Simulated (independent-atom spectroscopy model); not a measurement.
# Data sheet for Cs₂SbF₅ from an independent-atom model

Density 4.751 g/cm³ (from a DFT-relaxed cell); formula mass 483 g/mol; mass fractions Cs 55.1 %, Sb 25.2 %, F 19.7 %.

**Electron-excited X-ray lines.** Simulated for a thin foil from relativistic binary-encounter-Bethe cross sections with tabulated yields, Coster-Kronig feeding and branching; no absorption or detector response. Only a fixed set of main lines is modelled (Kα, Kβ; from Sc Lℓ, Lη, Lα, Lβ1-4,6,15, Lγ1-3; from Gd Mα and Mβ, which are rough), and Siegbahn partners within 80 eV are merged at their weighted mean. Lines under 0.5 % are left out.

Conditions: 100 keV beam, spectrum up to 20 keV.

```
energy (keV)  assignment  relative intensity
       0.677     F Kα1,2               100.0
       3.188       Sb Lℓ                 1.3
       3.604    Sb Lα1,2                33.9
       3.795       Cs Lℓ                 2.2
       3.844      Sb Lβ1                14.8
       3.915    Sb Lβ3,4                 5.6
       4.101   Sb Lβ2,15                 4.3
       4.142       Cs Lη                0.72
       4.285    Cs Lα1,2                57.9
       4.349      Sb Lγ1                 1.9
       4.600    Sb Lγ2,3                 1.1
       4.620      Cs Lβ1                25.7
       4.690    Cs Lβ3,4                10.2
       4.935   Cs Lβ2,15                 8.8
       5.281      Cs Lγ1                 4.0
       5.549    Cs Lγ2,3                 2.3
```

**Photoelectron survey.** Simulated survey. Each area is atoms × Dirac-Hartree-Slater cross section × dipole angular factor (unpolarised light) × TPP-2M mean free path, with flat transmission and tabulated elemental binding energies, so there are no chemical shifts. The TPP-2M gap parameter is set to 0, which shortens the paths if the solid is an insulator. At this photon energy non-dipole terms are ignored and TPP-2M is extrapolated. Listed are full shells bound by more than 14 eV, with kinetic energy above 150 eV and area above 1 % of the strongest (a doublet is listed only if both partners pass the cuts on binding and kinetic energy, and then whole if its stronger partner passes 1 %); Auger lines and the 2s levels of N, O and F are left out, and shallow levels are bands in real solids.

Conditions: photon energy 5414.7 eV, 45° between source and analyser.

```tsv
binding energy (eV)	assignment	relative intensity
22.7	Cs 5s	2.2
32.1	Sb 4d5/2	2.8
33.3	Sb 4d3/2	2.0
77.5	Cs 4d5/2	10.6
79.8	Cs 4d3/2	7.6
95.6	Sb 4p	12.4
153.2	Sb 4s	5.0
161.3	Cs 4p3/2	22.7
172.4	Cs 4p1/2	12.8
232.3	Cs 4s	12.9
528.2	Sb 3d5/2	18.3
537.5	Sb 3d3/2	13.0
685.4	F 1s	32.8
726.6	Cs 3d5/2	56.9
740.5	Cs 3d3/2	40.5
766.4	Sb 3p3/2	39.1
812.7	Sb 3p1/2	21.8
940.0	Sb 3s	20.3
1003.0	Cs 3p3/2	99.1
1071.0	Cs 3p1/2	54.8
1211.0	Cs 3s	46.8
4132.0	Sb 2p3/2	100.0
4380.0	Sb 2p1/2	47.8
4698.0	Sb 2s	21.3
```
